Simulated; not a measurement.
Consider the following.

K2PdF6:
```
CELL_PARAMETERS angstrom
      5.72173     0.00000     0.00000
     -2.86086     4.95516     0.00000
      0.00000     0.00000     4.67340
ATOMIC_POSITIONS crystal
  K  0.33333 0.66667 0.72171
  K  0.66667 0.33333 0.27829
  Pd 0.00000 0.00000 0.00000
  F  0.83778 0.16222 0.77645
  F  0.16222 0.83778 0.22355
  F  0.83778 0.67557 0.77645
  F  0.16222 0.32443 0.22355
  F  0.32443 0.16222 0.77645
  F  0.67557 0.83778 0.22355
```

This is the PBEsol-relaxed structure.

All from the unnamed program at the PBEsol level (PAW), unless another level is named. Estimate the hole effective mass with spin–orbit coupling.

4.0, 23, 23 mₑ (principal values).

Predict the HSE06 gap on the PBEsol cell.

4.42 eV.

Next, the weight of the conduction-edge state by species (Voronoi cells)?

Pd 51 %, F 47 %.

Space group P-3m1. The first step of the workflow began from a Materials Project structure, measured or hypothetical; the Crystallography Open Database files this formula in space group No. 164, but the cells were not matched. Its standing as an ambient phase is unchecked. The cell was relaxed with PBEsol under the symmetry of its start; whether a distortion lowers the energy is not shown. The run is not spin-polarised. Scalar-relativistic: spin–orbit coupling is off unless named, which matters more the heavier the elements.

Potentials: the later of the program's two PAW sets.
